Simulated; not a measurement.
An unnamed-code run. Input:

Unnamed-code input:
```yaml
crystal:
  lattice:
    - [0.0, 3.5893041244, 3.5893041244]
    - [3.5893041244, 0.0, 3.5893041244]
    - [3.5893041244, 3.5893041244, 0.0]
  atoms:
    - { symbol: Y, position: [0.0, 0.0, 0.0] }
    - { symbol: In, position: [0.25, 0.25, 0.25] }
    - { symbol: Cu, position: [0.6246271589, 0.6246271589, 0.1261185234] }
    - { symbol: Cu, position: [0.6246271589, 0.1261185234, 0.6246271589] }
    - { symbol: Cu, position: [0.1261185234, 0.6246271589, 0.6246271589] }
    - { symbol: Cu, position: [0.6246271589, 0.6246271589, 0.6246271589] }
kpoints:
  mp_grid: { grid: [10, 10, 10] }
  band_path:
    path:
      - [[0.0, 0.0, 0.0], [0.5, 0.0, 0.5], [0.625, 0.25, 0.625]]  # Γ-X-U
      - [[0.375, 0.375, 0.75], [0.0, 0.0, 0.0], [0.5, 0.5, 0.5], [0.5, 0.25, 0.75], [0.5, 0.0, 0.5]]  # K-Γ-L-W-X
    npoints: 18
hamiltonian:
  xc: r2scan
  pseudopotentials: { kind: paw }
scf:
  n_extra_bands: 12
  convergence: { dr2_threshold: 0.0000000001 }
  occupations: { method: gaussian, width: 0.1 }
checkpoint: { write: metal.run }
output:
  forces: true
  stress: true
  eigenvalues: true
  cutoff_correction: 700 eV
  dos:
    e_range: [-15.0, 12.0]
    de: 0.05
    nscf_kmesh: { grid: [15, 15, 15] }
    projected: { site_lists: { cell: [Cu, In, Y] } }
```

Output (shortened):

```
Pseudopotentials: kind: paw
Pseudopotential: Y, paw, valence charge 11
Pseudopotential: In, paw, valence charge 13
Pseudopotential: Cu, paw, valence charge 19
Functional definition: r2SCAN
Crystal: 6 atoms, lattice volume = 92.483 Å³
Basis set: ecut = 500 eV, 2397 PW (Γ), exchange–correlation on 160×160×160 points (64 copies of the dense FFT grid, shifted against one another)
Bands: 62, of which v1, the nominal top of the filled ones, is band 50 counted from 1 (49 counted from 0)
Symmetry: 24 space group operations
Space group: F-43m (ITA 216), of the structure as read, at distance tolerance 4.5e-5 Å
k-points: 47 of 1000 (time reversal used)
PAW frozen core: Y, regenerated for the run's functional
PAW frozen core: In, regenerated for the run's functional
PAW frozen core: Cu, regenerated for the run's functional
Initial wavefunctions: pseudopotential atomic-orbital guess
Eigensolver: davidson
Functional: x = r2scan, c = r2scan; τ floored in thin density (d = 2e-4 eV/Å³)
SCF iter   1: F=—  HF=-35998.435444 eV  |F-HF|=—  |Δ(HF+E_count)|=         —  Δρ=3.73e-2  dr2=9.35e-1  dr2_τ=1.37e-2  ethr=1.77e-3  ⟨swp⟩=5.8  Hψ=9939  notcnv=0  defer=25
all-band conjugate gradients solve this SCF's bands
preconditioner: auto → Kerker (q_TF=auto, 2.764 Å⁻¹)
SCF iter   2: F=—  HF=-35998.432338 eV  |F-HF|=—  |Δ(HF+E_count)|=   3.11e-3  Δρ=1.91e-2  dr2=1.56e-1  dr2_τ=7.65e-3  ethr=9.35e-4  ⟨swp⟩=2.0  Hψ=4726  notcnv=0  defer=307
SCF iter   3: F=—  HF=-35998.359618 eV  |F-HF|=—  |Δ(HF+E_count)|=   7.27e-2  Δρ=8.99e-3  dr2=9.76e-2  dr2_τ=2.73e-4  ethr=1.56e-4  ⟨swp⟩=2.0  Hψ=5120  notcnv=0  defer=307
SCF iter   4: F=—  HF=-35998.339944 eV  |F-HF|=—  |Δ(HF+E_count)|=   1.97e-2  Δρ=1.82e-3  dr2=5.71e-3  dr2_τ=2.13e-4  ethr=9.76e-5  ⟨swp⟩=1.0  Hψ=3384  notcnv=0  defer=307
SCF iter   5: F=—  HF=-35998.341413 eV  |F-HF|=—  |Δ(HF+E_count)|=   1.47e-3  Δρ=1.00e-3  dr2=2.72e-3  dr2_τ=1.15e-5  ethr=5.71e-6  ⟨swp⟩=2.0  Hψ=3683  notcnv=0  defer=307
SCF iter   6: F=—  HF=-35998.341028 eV  |F-HF|=—  |Δ(HF+E_count)|=   3.85e-4  Δρ=7.61e-4  dr2=7.23e-4  dr2_τ=2.35e-6  ethr=2.72e-6  ⟨swp⟩=2.1  Hψ=3055  notcnv=0  defer=307
SCF iter   7: F=—  HF=-35998.340960 eV  |F-HF|=—  |Δ(HF+E_count)|=   6.82e-5  Δρ=5.51e-5  dr2=3.75e-6  dr2_τ=3.14e-7  ethr=7.23e-7  ⟨swp⟩=2.0  Hψ=3837  notcnv=0  defer=307
SCF iter   8: F=—  HF=-35998.340976 eV  |F-HF|=—  |Δ(HF+E_count)|=   1.59e-5  Δρ=1.31e-5  dr2=1.98e-7  dr2_τ=1.86e-8  ethr=3.75e-9  ⟨swp⟩=2.0  Hψ=4197  notcnv=0  defer=307
SCF iter  11: F=-35998.340976 eV  HF=-35998.340976 eV  |F-HF|=4.37e-11  |Δ(HF+E_count)|=  3.49e-10  Δρ=3.13e-7  dr2=7.29e-11  dr2_τ=1.73e-12  ethr=1.00e-12  ⟨swp⟩=9.6  Hψ=13498  notcnv=0
SCF 1 converged in 11 iterations: F = -35998.340976 eV  dr2 = 7.29e-11
NSCF: frozen V_eff on 110 k-points
NSCF: frozen V_eff on 120 k-points
SCF converged after 11 iterations
Free energy (F): -35998.340976 eV
Harris-Foulkes:  -35998.340976 eV  (|F-HF|=4.37e-11)
Internal energy: -35998.339718 eV  (E = F + TS)
E sigma→0 (E₀):  -35998.340347 eV
Entropy (-TS):   -0.001258 eV (-0.210 meV/atom)
Estimated correction to a cutoff of 700 eV: -0.006307 eV
Fermi energy:    15.162498 eV
--- Per-component energies (eV) ---
  E_band       = -1709.373592
  E_kinetic    = 1750.840101
  E_local      = -20674.111315  (includes V_loc(G=0)·N_el)
  E_nonlocal   = 1993.781625
  E_hartree    = 9159.446445
  E_xc         = -706.462041
  E_vxc        = -831.802423  (∫ρ·V_xc dr)
  E_paw        = -13736.333493  (= ΣΔE_a)
  E_vpaw       = -2323.159178  (= ΣTr[D̂ρ^β])
  E_aug_tail   = 0.000564  (compensation charges beyond the density's cutoff)
  E_vtau       = 56.182845  (kinetic-family band-sum trace: ∫τ·v_τ [+ j·A + Jᵃ·Aᵃ] dr)
  E_ewald      = -13785.108764
  E_core_change = -0.392840  (= ΣΔE_core)
  E_smearing   = -0.001258  (= −TS)
  E_closure    =  0.000000  (closes the sum)
  Σ components = -35998.340976   (vs F -35998.340976, Δ=0.00e0)
  [band-id]    e_kinetic+e_local+e_nonlocal+2·e_hartree+e_vxc+e_vpaw+e_augmentation_tail+e_vtau = -1709.374891   (vs E_band -1709.373592, Δ=-1.30e-3)
--- Forces (eV/Å), atoms counted from 1 ---
  atom   1  Y      0.00000000     0.00000000     0.00000000
  atom   2  In     0.00000000     0.00000000     0.00000000
  atom   3  Cu     0.00730168     0.00730168    -0.00730168
  atom   4  Cu     0.00730168    -0.00730168     0.00730168
  atom   5  Cu    -0.00730168     0.00730168     0.00730168
  atom   6  Cu    -0.00730168    -0.00730168    -0.00730168
  max |Σ_I F_I| component: 5.55e-17 eV/Å
--- Stress (GPa, compression-positive) ---
       -0.005290       0.000000       0.000000
        0.000000      -0.005290       0.000000
        0.000000       0.000000      -0.005290
  P = ⅓ Tr σ = -0.0053 GPa (-0.053 kbar)
  The stress holds the Pulay correction. Without it, at fixed plane waves, as pw.x and ABINIT print it: P = -0.0728 GPa
  The stress includes an estimate of the error left by incomplete SCF convergence (largest component 0.0002 GPa).
--- Band table (eV; the first three rows and the last of 47) ---
  k-point 0: bands = ["-101.5696", "-101.5593", "-101.5593", "-101.5593", "-57.4182", "-57.4182", "-57.4182", "-57.4151", "-57.4151", "-57.4023", "-57.3810", "-57.3810", "-57.3810", "-57.3079", "-57.3079", "-57.3079", "-28.9881", "-8.4104", "-8.4104", "-8.4104", "0.1135", "0.1135", "0.1135", "0.1217", "0.1217", "5.5425", "9.9181", "10.6403", "10.6403", "10.6403", "10.9145", "10.9145", "10.9145", "11.2793", "11.2793", "12.4433", "12.4433", "12.4433", "12.5102", "12.5102", "12.5436", "12.5436", "12.5436", "13.2877", "13.2877", "13.2877", "13.7068", "13.7068", "13.7068", "14.3555", "15.4198", "15.4198", "16.5813", "17.9661", "17.9661", "17.9661", "21.0545", "21.0545", "21.0545", "22.6629", "22.6629", "22.6629"]
  k-point 1: bands = ["-101.5694", "-101.5595", "-101.5593", "-101.5593", "-57.4178", "-57.4177", "-57.4177", "-57.4147", "-57.4147", "-57.4007", "-57.3818", "-57.3818", "-57.3810", "-57.3099", "-57.3081", "-57.3081", "-28.9880", "-8.4128", "-8.4105", "-8.4105", "0.1117", "0.1121", "0.1121", "0.1230", "0.1230", "5.6479", "9.9071", "10.5820", "10.6508", "10.6508", "10.9122", "10.9558", "10.9558", "11.2948", "11.2948", "12.4010", "12.4010", "12.4407", "12.4667", "12.4774", "12.4774", "12.5589", "12.5589", "13.1223", "13.1223", "13.2877", "13.2898", "13.7944", "13.7944", "14.5406", "15.4949", "15.4949", "16.6167", "18.0499", "18.0499", "18.2428", "20.7422", "20.8761", "20.8761", "22.7408", "22.7408", "23.1025"]
  k-point 2: bands = ["-101.5688", "-101.5600", "-101.5593", "-101.5593", "-57.4172", "-57.4169", "-57.4169", "-57.4127", "-57.4127", "-57.3958", "-57.3839", "-57.3839", "-57.3810", "-57.3155", "-57.3087", "-57.3087", "-28.9877", "-8.4189", "-8.4109", "-8.4109", "0.1067", "0.1102", "0.1102", "0.1245", "0.1245", "5.9577", "9.7765", "10.5045", "10.6847", "10.6847", "10.9042", "11.0595", "11.0595", "11.3474", "11.3474", "12.2549", "12.2723", "12.2723", "12.4049", "12.4049", "12.4341", "12.5415", "12.5415", "12.6826", "12.8731", "12.8731", "13.2876", "13.9361", "13.9361", "14.4667", "15.6668", "15.6668", "17.1750", "18.1075", "18.1494", "18.1494", "20.6359", "20.6359", "21.2569", "22.8657", "22.8657", "23.4814"]
  k-point 46: bands = ["-101.5646", "-101.5642", "-101.5593", "-101.5593", "-57.4138", "-57.4137", "-57.4074", "-57.4073", "-57.3987", "-57.3974", "-57.3905", "-57.3903", "-57.3563", "-57.3532", "-57.3128", "-57.3128", "-28.9869", "-8.4274", "-8.4221", "-8.4166", "0.0935", "0.1025", "0.1045", "0.1220", "0.1263", "8.2680", "9.0921", "9.6250", "10.5055", "11.1526", "11.2779", "11.2815", "11.3320", "11.3507", "11.4183", "11.5923", "11.6717", "11.7807", "11.8863", "11.8936", "12.0778", "12.2501", "12.2607", "12.3956", "12.4147", "12.7414", "12.7699", "12.9058", "13.3452", "15.0284", "16.5905", "16.6285", "17.1869", "17.5447", "19.1358", "20.4175", "20.6867", "22.2075", "22.3902", "23.1253", "23.2540", "24.9296"]
  band table: 62 of 62 bands, residual norms ≤ 1.0e-3 eV
```

Cost: roughly 3 core-minutes on shared cores.

The first step of the workflow began from a Materials Project structure, measured or hypothetical; the Crystallography Open Database copy checked does not list it. With Y and In taken as one species the cell has the higher symmetry Fd-3m, so it may be an ordered model of a mixed-site phase. Its standing as an ambient phase is unchecked. The cell was relaxed with r²SCAN under the symmetry of its start; its stability against distortions is not shown here. The run is not spin-polarised. Scalar-relativistic: spin–orbit coupling is off unless named, which matters more the heavier the elements.

Potentials: the later of the program's two PAW sets.

The unnamed code is a plane-wave DFT program.
